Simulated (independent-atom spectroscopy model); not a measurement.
Calculated: angle-resolved photoelectron peak ratio of a uniform film on a substrate, with effective attenuation lengths from TPP-2M inelastic mean free paths (nominal band gaps) corrected for elastic scattering by the single-scattering albedo, Dirac-Hartree-Slater cross sections, magic-angle geometry in the dipole approximation. Angles are from the surface normal. Film Fe (7.33 g/cm³) on MgO (3.58 g/cm³), photon energy 1253.6 eV, peaks Fe 2p3/2 (film) and O 1s (substrate).

Attenuation lengths: 0.807 nm for the film peak in the film, 1.01 nm for the substrate peak in the film and 1.59 nm in the substrate.

Problem. The model is R = R∞·[1 − exp(−d/(L_f cos θ))]/exp(−d/(L_s cos θ)), with L_f and L_s the lengths of the film and substrate peaks in the film, and R∞ = 2.686 the ratio of the two bulk signals. How thick is the film?

```
emission angle (°)  film/substrate ratio
                 0                  3.05
                10                  3.11
                20                  3.31
                30                  3.70
                40                  4.39
                45                  4.94
                50                  5.70
                55                  6.82
```

Solution. d = 0.69 nm. At normal emission 1 − exp(−d/L_f) = 0.575 and exp(−d/L_s) = 0.506, which gives R ≈ 3.05.
